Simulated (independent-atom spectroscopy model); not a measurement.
## X-ray reflectivity of Ag / MoSe₂ / In₂O₃ / Be / Al₂O₃

Model calculation of the specular X-ray reflectivity by Parratt recursion with Névot-Croce roughness and Henke factors; no beam divergence or background; θ is the grazing angle of incidence, not 2θ. Photon energy 8047.8 eV; layers from the top.

| layer | density (g/cm³) | thickness (nm) | roughness of its top (nm) |
| --- | --- | --- | --- |
| Ag | 9.09 | 1.66 | 0.55 |
| MoSe₂ | 6.45 | 37.9 | 0.19 |
| In₂O₃ | 6.15 | 25.7 | 0.98 |
| Be | 1.74 | 2.29 | 0.33 |
| Al₂O₃ | 3.95 | substrate | 0.7 |

```
θ (°)  log₁₀ R
 0.06    -0.01
 0.07    -0.01
 0.08    -0.02
 0.09    -0.02
  0.1    -0.02
 0.11    -0.02
 0.12    -0.02
 0.13    -0.03
 0.14    -0.03
 0.15    -0.03
 0.16    -0.03
 0.17    -0.04
 0.18    -0.04
 0.19    -0.04
  0.2    -0.04
 0.21    -0.05
 0.22    -0.05
 0.23    -0.05
 0.24    -0.06
 0.25    -0.06
 0.26    -0.07
 0.27    -0.07
 0.28    -0.08
 0.29    -0.09
  0.3    -0.10
 0.31    -0.11
 0.32    -0.14
 0.33    -0.18
 0.34    -0.27
 0.35    -0.45
 0.36    -0.60
 0.37    -0.72
 0.38    -0.72
 0.39    -0.94
  0.4    -1.11
 0.41    -0.95
 0.42    -0.97
 0.43    -1.24
 0.44    -1.38
 0.45    -1.19
 0.46    -1.16
 0.47    -1.39
 0.48    -1.69
 0.49    -1.50
  0.5    -1.30
 0.51    -1.33
 0.52    -1.61
 0.53    -1.98
 0.54    -1.75
 0.55    -1.50
 0.56    -1.48
 0.57    -1.70
 0.58    -2.10
 0.59    -2.03
  0.6    -1.70
 0.61    -1.60
 0.62    -1.72
 0.63    -2.08
 0.64    -2.42
 0.65    -2.04
```

The reflectivity stays below one half from 0.35° on. Away from its ends the grid shows 6 minima deeper than 0.02 in log₁₀ R, and log₁₀ R is -2.0 at 0.65°.
